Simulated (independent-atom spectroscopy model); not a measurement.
Angle-resolved photoemission from 0.53 nm BN on Si

Simulated: angle-resolved photoelectron peak ratio of a uniform film on a substrate, with effective attenuation lengths from TPP-2M inelastic mean free paths (nominal band gaps) corrected for elastic scattering by the single-scattering albedo, Dirac-Hartree-Slater cross sections, magic-angle geometry in the dipole approximation. Angles are from the surface normal. Film BN (2 g/cm³) on Si (2.33 g/cm³), photon energy 1486.7 eV, peaks N 1s (film) and Si 2s (substrate).

Attenuation lengths: 2.87 nm for the film peak in the film, 3.42 nm for the substrate peak in the film and 2.75 nm in the substrate.

The ratio is R = R∞·[1 − exp(−d/(L_f cos θ))]/exp(−d/(L_s cos θ)), with L_f and L_s the first two lengths and R∞ = 1.905 the ratio of the bulk signals, which holds the third.

```
emission angle (°)  film/substrate ratio
                 0                 0.375
                10                 0.382
                20                 0.401
                30                 0.438
                40                 0.500
                45                 0.546
                50                 0.606
                55                 0.688
```
